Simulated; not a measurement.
In plane-wave PAW LDA, GeI2 in the CdI2 type structure (P-3m1) relaxes to a = 4.147 Å, c = 6.645 Å. Ge has 6 nearest neighbours from 2.95 Å (octahedral); I has 3 nearest neighbours from 2.95 Å (trigonal pyramidal). Its formation energy from the elements is -0.32 eV/atom, with no fitted shifts.

It is gapped at this level: 1.73 eV (smallest direct gap 1.73 eV). The valence maximum lies on the H–A line, 95 % of the way from H and the conduction minimum at A. The screened hybrid HSE06 puts the gap at 2.45 eV. Gap from LDA with spin–orbit coupling: 1.57 eV. The electron mass is 0.18, 0.18, 1.0 mₑ (principal values).

The bulk modulus is 18.8 GPa. The relaxed-ion elastic constants in GPa are C11 = 48.3, C12 = 12.9, C13 = 11.0, C14 = -3.9, C33 = 27.0, C44 = 8.6. The elastic constants imply a Debye temperature near 151 K. Perturbation theory gives ε∞ = 9.87 (xx = yy), 6.73 (zz). Born charges are Ge +3.70, I -1.85 e. Bader charges are Ge +0.66, I -0.33 e.

The workflow started from an entry of the Crystallography Open Database (COD), which files this formula under 2 space groups. Its standing as an ambient phase is unchecked. Symmetry was held in the LDA relaxation; its stability against distortions is not shown here. A crystal of weakly bound layers computed without a dispersion correction: the cell and the soft elastic constants depend strongly on that. The references are the lowest solids computed at this level, not always the standard phases. Scalar-relativistic: spin–orbit coupling is off unless named, which matters more the heavier the elements.

Potentials: the later of the program's two PAW sets.
